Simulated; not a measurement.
Given:

SiB2Mo5:
Space group I4/mcm (No. 140); a = 6.022 Å, b = 6.022 Å, c = 11.093 Å, α = 90.00°, β = 90.00°, γ = 90.00°

```tsv
atom	site	symmetry	x	y	z
Si	4a	422	0.0000	0.0000	0.2500
B	8h	m.2m	0.3799	0.1201	0.0000
Mo	4c	4/m..	0.0000	0.0000	0.0000
Mo	16l	..m	0.1649	0.3351	0.1389
```
(The calculation used a cell of 16 atoms; values per cell refer to that cell.)

This is the r²SCAN-relaxed structure.

Question: All from the unnamed program at the r²SCAN level (PAW), unless another level is named. Predict the formation energy from the elements (no fitted shifts).

Answer: -0.43 eV/atom.

Question: Next, the density of states at the Fermi level?

Answer: 0.57 states/eV per atom (mean over ±0.08 eV).

Question: Predict the gap with spin–orbit coupling.

Answer: none (metallic).

The first step of the workflow began from a Materials Project structure, measured or hypothetical; the Crystallography Open Database files this formula in space group No. 140, but the cells were not matched. Its standing as an ambient phase is unchecked. The r²SCAN relaxation kept the symmetry of its start; its stability against distortions is not shown here. No spin polarisation was allowed. The references are the lowest solids computed at this level, not always the standard phases. Spin–orbit coupling is left out wherever it is not named.

Potentials: the later of the program's two PAW sets.
